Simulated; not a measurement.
In the unnamed program at the PBE level (PAW), MgTl in the CsCl type structure (Pm-3m) relaxes to a = 3.695 Å. Against the elements it lies at -38 meV/atom, with no fitted shifts.

Electronic character: metallic (no gap). Gap from PBE with spin–orbit coupling: none (metallic).

An equation-of-state fit gives a bulk modulus of 32.9 GPa. The relaxed-ion elastic constants in GPa are C11 = 41.1, C12 = 28.3, C44 = 8.0. The elastic constants imply a Debye temperature near 113 K. The highest mode at Γ lies at 137 cm⁻¹. Bader charges are Mg +1.20, Tl -1.20 e.

The workflow started from a Materials Project entry (that database holds measured and hypothetical structures alike); the Crystallography Open Database files this formula in space group No. 221, but the cells were not matched. Its standing as an ambient phase is unchecked. The cell was relaxed with PBE under the symmetry of its start; of distortions, only those at the zone centre were tested. As this level gives no gap, shear constants depend on the k-mesh and smearing (Fermi–Dirac, 0.1 eV here). As this level gives no gap, phonon frequencies hold no LO–TO term and depend on the k-mesh and smearing (Fermi–Dirac, 0.1 eV here). The references are the lowest solids computed at this level, not always the standard phases. Scalar-relativistic: spin–orbit coupling is off unless named, which matters more the heavier the elements.

Potentials: the later of the program's two PAW sets.
